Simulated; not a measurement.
Mg₂BeN₂:
```cif
data_Be2Mg4N4
_chemical_formula_sum 'Mg4 Be2 N4'
_space_group_name_H-M_alt 'I4/mmm'
_space_group_IT_number 139
_space_group_name_Hall '-I 4 2'
_cell_length_a 3.11170
_cell_length_b 3.11170
_cell_length_c 10.98146
_cell_angle_alpha 90.000
_cell_angle_beta 90.000
_cell_angle_gamma 90.000
loop_
_atom_site_label
_atom_site_type_symbol
_atom_site_symmetry_multiplicity
_atom_site_Wyckoff_symbol
_atom_site_fract_x
_atom_site_fract_y
_atom_site_fract_z
_atom_site_occupancy
Mg1 Mg 4 e 0.00000 0.00000 0.33589 1
Be1 Be 2 a 0.00000 0.00000 0.00000 1
N1 N 4 e 0.00000 0.00000 0.13947 1
```
(The calculation used a cell of 5 atoms; values per cell refer to that cell.)

Relaxed with PBEsol.

**Question.** Decompose the optical modes at the zone centre into irreducible representations, and say which are infrared and Raman allowed.

**Answer.** Point group 4/mmm: Γ_opt = 2A1g + 2A2u + 2Eg + 2Eu. Infrared: A2u, Eu. Raman: A1g, Eg.

**Question.** Assign frequencies (DFPT, DFT-PBEsol with PAW potentials; without the LO–TO term).

**Answer.** Eg 242, Eu 344, A1g 359, Eg 364, A2u 434, Eu 447, A1g 805, A2u 1257 cm⁻¹.

The start of the workflow was typed in or built on a structure type; neither database checked (COD, Materials Project) lists it. Its standing as an ambient phase is unchecked. The cell was relaxed with PBEsol under the symmetry of its start; its stability against distortions is not shown here.

Potentials: the earlier of the program's two PAW sets. The files were generated under PBE; for other functionals the program regenerates the frozen cores, and for LDA and PBEsol the local potential too.
